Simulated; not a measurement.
A trial form of LiWO3

These are results of an electronic-structure code, DFT PBE, scalar-relativistic, plane waves, PAW, not measurements. Cutoff 420 eV, Gaussian smearing, Γ-centred meshes. Cell and atoms relax first on a coarse mesh, the cell is then made exact in the group found at 0.06 to 0.08 Å, and last on a converged mesh; the steps can't lower the symmetry of their start. No spin polarisation.

A trial structure of LiWO3 was built thus: species swapped into a database cell of NaNiF3 (Cmcm, No. 63), with Li on the Na sites, W on the Ni sites and O on the F sites. Lengths were set from tabulated atomic sizes, so they are only a guess.

```yaml
crystal:
  lattice:
    - [1.42079, -4.70077, 0.00000]
    - [1.42079, 4.70077, 0.00000]
    - [0.00000, 0.00000, 6.94007]
  atoms:
    - { symbol: Li, position: [0.24700, 0.75300, 0.25000] }
    - { symbol: Li, position: [0.75300, 0.24700, 0.75000] }
    - { symbol: W, position: [0.50000, 0.50000, 0.50000] }
    - { symbol: W, position: [0.50000, 0.50000, 0.00000] }
    - { symbol: O, position: [0.57715, 0.42285, 0.25000] }
    - { symbol: O, position: [0.42285, 0.57715, 0.75000] }
    - { symbol: O, position: [0.86999, 0.13001, 0.44178] }
    - { symbol: O, position: [0.13001, 0.86999, 0.55822] }
    - { symbol: O, position: [0.86999, 0.13001, 0.05822] }
    - { symbol: O, position: [0.13001, 0.86999, 0.94178] }
```

Formation energies are uncorrected and refer to the elements' standard structures at the same level (O₂ as a molecule).

Task: Where does the relaxation end?

Result: The symmetry stays Cmcm (No. 63). The volume per atom grows by 10.8 %, from 9.3 to 10.3 Å³. The shortest distance goes from 1.88 Å (W–O) to 1.96 Å (W–O). Conventional cell: a = 2.816 Å, b = 9.952 Å, c = 7.328 Å. Li has 6 O at 2.25–2.28 Å, 2 O at 2.62 Å, 2 Li at 2.82 Å and 2 W at 3.09 Å; around W lie 6 O at 1.96–2.00 Å, 2 W at 2.82 Å and 2 Li at 3.09 Å; O on a site of symmetry m2m is surrounded by 2 W at 1.96 Å and 2 Li at 2.28 Å; O on a site of symmetry m has 2 W at 2.00 Å and 2 Li at 2.25 Å.

```cif
data_structure
_symmetry_space_group_name_H-M 'P 1'
_symmetry_Int_Tables_number 1
_cell_length_a 5.1713
_cell_length_b 5.1713
_cell_length_c 7.3282
_cell_angle_alpha 90.000
_cell_angle_beta 90.000
_cell_angle_gamma 148.404
_cell_volume 102.68
loop_
_atom_site_label
_atom_site_type_symbol
_atom_site_fract_x
_atom_site_fract_y
_atom_site_fract_z
_atom_site_occupancy
Li1 Li 0.25014 0.74986 0.25000 1
Li2 Li 0.74986 0.25014 0.75000 1
W1 W 0.50000 0.50000 0.50000 1
W2 W 0.50000 0.50000 0.00000 1
O1 O 0.57029 0.42971 0.25000 1
O2 O 0.42971 0.57029 0.75000 1
O3 O 0.86681 0.13319 0.42945 1
O4 O 0.13319 0.86681 0.57055 1
O5 O 0.86681 0.13319 0.07055 1
O6 O 0.13319 0.86681 0.92945 1
```

Task: Give its energy and gap.

Result: The formation energy is −1.99 eV/atom and the gap on the 12×12×4 mesh of the 10-atom cell is 0 eV (a metal).

The last run used Gaussian smearing of 0.10 eV. These runs have no spin–orbit coupling, which can matter for W. The cell is a metal run without spin, though a test with spin on the coarse mesh kept 1.0 μB a cell, so a magnetic state probably lies lower. A structure relaxed within its symmetry needn't be a true minimum. Another cell of the same search, in R3c, lies 125 meV/atom lower, so this cell isn't the stable form at this level.

Wall-clock times with 10 atoms in the input, where recorded: PBE single point, 15 s; PBE cell relaxation (3 runs), 17 s to 3.1 min each. They ran on one thread of Intel Xeon 6975P-C (Granite Rapids). Launch command: `dft run input.yaml --threads 1 --pin off --max-ram 2560MiB --backend cpu --events-out ev --progress --plain --runs-dir out`. This isn't a like-for-like benchmark. The hosts were shared, and the program was a development build.
